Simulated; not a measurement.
InPS$_{4}$:
```yaml
crystal:
  lattice:
    - [-2.92913, 2.92913, 4.57576]
    - [2.92913, -2.92913, 4.57576]
    - [2.92913, 2.92913, -4.57576]
  atoms:
    - { symbol: S, position: [0.35815, 0.43517, 0.53027] }
    - { symbol: S, position: [0.56483, 0.09510, 0.92299] }
    - { symbol: S, position: [0.90490, 0.82788, 0.46973] }
    - { symbol: S, position: [0.17212, 0.64185, 0.07701] }
    - { symbol: In, position: [0.00000, 0.00000, 0.00000] }
    - { symbol: P, position: [0.25000, 0.75000, 0.50000] }
```

Relaxed with PBE. Special points in fractions of this cell's reciprocal vectors: Γ (0.000, 0.000, 0.000); X (0.000, 0.000, 0.500); P (0.250, 0.250, 0.250); N (0.000, 0.500, 0.000); M (0.500, 0.500, -0.500); S (0.352, 0.648, -0.352); S0 (-0.352, 0.352, 0.352); R (-0.205, 0.205, 0.500); G (0.500, 0.500, -0.205).

**Question.** List the band energies nearest the valence-band maximum at these points for the unnamed program at the PBE level (PAW).

**Answer.** In eV from the valence-band maximum; about four levels below and three above (degenerate sets whole), none deeper than 8.9 eV; points with the same levels are listed once.

```
k                          below                above
-  -----------------------------  -------------------
Γ  -1.27 -1.27 -0.63 -0.63 -0.42       2.33 3.33 3.69
X         -1.23 -0.62 -0.53 0.00       2.44 3.07 3.94
P        -1.15 -0.56 -0.48 -0.32       2.69 3.00 3.85
N        -1.24 -1.06 -0.39 -0.28       2.71 3.36 4.10
M  -1.72 -1.72 -0.77 -0.37 -0.37  2.63 2.79 3.73 3.73
S        -1.13 -0.93 -0.57 -0.19       2.80 2.84 3.73
R        -1.24 -0.81 -0.42 -0.17       2.62 3.04 4.01
```

Space group I-4. The workflow started from an entry of the Crystallography Open Database (COD). Whether it is the stable phase at ambient conditions was not checked. The cell was relaxed with PBE under the symmetry of its start; its stability against distortions is not shown here. Scalar-relativistic: spin–orbit coupling is off unless named, which matters more the heavier the elements.

Potentials: the later of the program's two PAW sets.
